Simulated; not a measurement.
HfNb2O2 and its competing phases

Theory: DFT PBE, scalar-relativistic, plane waves, PAW. All cells share a 420 eV cutoff and Γ-centred k meshes spaced at most about 0.3 Å⁻¹ (about 0.25 or finer for metals, 2π included). No spin polarisation.

The zero of energy is the elements' standard structures at the same level (O₂ as a molecule); no fitted shifts are applied.

These are static total energies at zero pressure. These runs have no spin–orbit coupling, which can matter for Hf. A magnetic state wasn't ruled out in cells without spin, among them HfNb2O2 P-3m1.

The competitors are the elements and 10 reference phases of this chemical system (from databases or known types, among them HfNb, HfO2, Nb12O29, Nb2O3, Nb2O5, Nb2O7, Nb4O5, NbO), relaxed at the same level; other known phases may be missing.

The candidate was reached from: ErAl2Si2 type (P-3m1).

```
Hf Nb O
1.0
     3.27365    0.00000    0.00000
    -1.63683    2.83507    0.00000
     0.00000    0.00000    7.19804
Hf Nb O
1 2 2
Cartesian
  0.0000 0.0000 0.0000
  0.0000 1.8900 2.5364
  1.6368 0.9450 4.6617
  0.0000 1.8900 6.1045
  1.6368 0.9450 1.0935
```

Task: Is it stable, and against what?

Result: Not stable. Its formation energy is -1.418 eV/atom. The lowest competing mixture at this composition is this:

| phase | space group | source | share of atoms | ΔE_f (eV/atom) |
| --- | --- | --- | --- | --- |
| Nb | - | element | 0.4000 | 0.000 |
| HfO2 | P2_1/c (No. 14) | Materials Project | 0.6000 | -3.461 |

The mixture lies at -2.077 eV/atom, and the candidate lies 0.66 eV/atom above it. The candidate matches no cell in the subsets of the Crystallography Open Database and the Materials Project at hand. A phase this far over the hull is unlikely to be made.
